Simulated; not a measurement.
ScC (rock salt), relaxed and computed with several functionals (plane waves, PAW).

```json
[
 {"functional": "LDA", "a (Å)": "4.591", "ΔH_f (eV/atom)": "-0.22", "B₀ by P(V) fit (GPa)": "175"},
 {"functional": "PBEsol", "a (Å)": "4.633", "ΔH_f (eV/atom)": "-0.19", "B₀ by P(V) fit (GPa)": "164"},
 {"functional": "PBE", "a (Å)": "(withheld)", "ΔH_f (eV/atom)": "(withheld)", "B₀ by P(V) fit (GPa)": "(withheld)"}
]
```

Complete the blanks.


- PBE, a (Å): 4.680
- PBE, ΔH_f (eV/atom): -0.15
- PBE, B₀ by P(V) fit (GPa): 153

Standing as an ambient phase not checked: ScC, rock salt. All cells were relaxed under the symmetry of their starts (and spin orders); stability against distortions was not tested throughout. Rows with no word on spin ran without spin polarisation.

Potentials: the later of the program's two PAW sets.

The program is a plane-wave DFT code.

Formation energies count from the lowest solids of the elements computed at the same level, not from gases.
